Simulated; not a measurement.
The relaxed structure here is a generated cell of TaP: the first start was made by placing the elements on the sites of a structure type, and the end was not matched to a known phase here, so it may be hypothetical.

One stationary structure of TaP. Space group Pm-3m (No. 221), CsCl type. These are PBEsol (plane waves to 420 eV, PAW, scalar-relativistic) values and carry that method's errors.

Space group Pm-3m (No. 221); a = b = c = 3.0769 Å, α = β = γ = 90.00°

```csv
atom,site,symmetry,x,y,z
P,1a,m-3m,0.0000,0.0000,0.0000
Ta,1b,m-3m,0.5000,0.5000,0.5000
```

* **Volume per atom**: 14.56 Å³
* **Band gap**: zero (metallic)
* **Density of states at the Fermi level**: about 0.35 states/eV/atom (0.05 eV Fermi–Dirac broadening, 15×15×15 k-mesh)
* **Shortest distances**: P–Ta 2.66 Å; P–P 3.08 Å; Ta–Ta 3.08 Å
* **k-mesh**: 15×15×15

Band energies at high-symmetry points (eV from the Fermi level; labels of this space group; no spin-orbit coupling), from −5 eV up to 2.2 eV:

| point | energies |
|---|---|
| Γ | -3.51 -3.51 -0.03 -0.03 -0.03 |
| X | -2.53 -2.53 -2.13 |
| M | -4.93 -4.93 -3.52 -0.02 -0.02 1.72 |
| R | – |

No spin polarisation in the result.

The run could not lose the symmetry of its start, so the end can be a saddle point.
